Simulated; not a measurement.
BaTiO3:
```xyz
30
Lattice="5.6867 0.0000 0.0000 -2.8433 4.9248 0.0000 0.0000 0.0000 13.8769" Properties=species:S:1:pos:R:3 pbc="T T T"
Ba     2.8433     1.6416    12.5255
Ba     0.0000     3.2832     1.3514
Ba     0.0000     3.2832     5.5871
Ba     2.8433     1.6416     8.2898
Ba     0.0000     0.0000     3.4692
Ba     0.0000     0.0000    10.4077
Ti     2.8433     1.6416     2.1334
Ti     0.0000     3.2832    11.7435
Ti     0.0000     3.2832     9.0718
Ti     2.8433     1.6416     4.8051
Ti     0.0000     0.0000     0.0000
Ti     0.0000     0.0000     6.9384
O      0.0000     1.6269    12.7568
O      2.8433     3.2979     1.1201
O      4.2777     0.8135     5.8184
O     -1.4344     4.1113     8.0585
O      1.4344     4.1113    12.7568
O      1.4090     0.8135     1.1201
O      2.8433     3.2979     5.8184
O      0.0000     1.6269     8.0585
O     -1.4344     4.1113    12.7568
O      4.2777     0.8135     1.1201
O      1.4090     0.8135     5.8184
O      1.4344     4.1113     8.0585
O     -1.2812     2.5435    10.4077
O      4.1246     2.3813     3.4692
O      2.8433     0.1622     3.4692
O      0.0000     4.7626    10.4077
O      1.2812     2.5435    10.4077
O      1.5621     2.3813     3.4692
```

This is the PBEsol-relaxed structure.

Question: All from the unnamed program at the PBEsol level (PAW), unless another level is named. Estimate the electron effective mass with spin–orbit coupling.

Answer: 0.61, 0.61, 0.72 mₑ (principal values).

Question: Give the hole effective mass.

Answer: 2.8, 6.0, 6.0 mₑ (principal values).

Question: Next, the formation energy from the elements (no fitted shifts)?

Answer: -3.17 eV/atom.

Question: Next, the weight of the conduction-edge state by species (Voronoi cells)?

Answer: Ti 73 %, O 23 %, Ba 4 %.

Space group P6_3/mmc. The first step of the workflow began from a Materials Project structure, measured or hypothetical; the Crystallography Open Database files this formula in space group No. 194, but the cells were not matched. It is not the phase usual at ambient conditions (space group No. 99). Symmetry was held in the PBEsol relaxation; whether a distortion lowers the energy is not shown. No spin polarisation was allowed. The references are the lowest solids computed at this level, not always the standard phases (solids in place of the gases). Spin–orbit coupling is left out wherever it is not named.

Potentials: the later of the program's two PAW sets.

Edges and masses are those of Kohn–Sham bands, whose gap is no quasiparticle gap.
